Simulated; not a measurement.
# How far is this LaC2 from the hull?

Level of theory: DFT PBE, scalar-relativistic, plane waves, PAW. All cells share a 420 eV cutoff and Γ-centred k meshes spaced at most about 0.3 Å⁻¹ (about 0.25 or finer for metals, 2π included). No spin polarisation.

Energies over the elements count from the elements' standard structures at the same level, with no fitted energy shifts.

All energies are static (0 K, no zero-point motion). In P4/mmm, I4/mmm an odd number of electrons in the primitive cell allows no gap without spin; a larger cell or a magnetic state could open one. The reference form of C is held partly by dispersion forces, which this level lacks.

The competitors are the elements and 2 reference phases of this chemical system (from databases or known types: La2C3, LaC2), relaxed at the same level; other known phases may be missing.

The candidate was reached from: random cell.

```cif
data_structure
_symmetry_space_group_name_H-M 'P 1'
_symmetry_Int_Tables_number 1
_cell_length_a 2.9672
_cell_length_b 2.9672
_cell_length_c 4.6762
_cell_angle_alpha 90.000
_cell_angle_beta 90.000
_cell_angle_gamma 90.000
_cell_volume 41.17
loop_
_atom_site_label
_atom_site_type_symbol
_atom_site_fract_x
_atom_site_fract_y
_atom_site_fract_z
_atom_site_occupancy
La1 La 0.00000 0.00000 0.50000 1
C1 C 0.50000 0.50000 0.00000 1
C2 C 0.00000 0.00000 0.00000 1
```

Question: Where does it stand against these competitors?

Answer: Not the lowest form: another structure of the same formula lies lower. Its formation energy is 2.165 eV/atom. The lowest competing phase at this composition is this:

| phase | space group | source | share of atoms | ΔE_f (eV/atom) |
| --- | --- | --- | --- | --- |
| LaC2 | I4/mmm (No. 139) | Materials Project | 1.0000 | -0.161 |

The candidate lies 2.33 eV/atom above this phase. The candidate matches no cell in the subsets of the Crystallography Open Database and the Materials Project at hand. A phase this far over the hull is unlikely to be made.
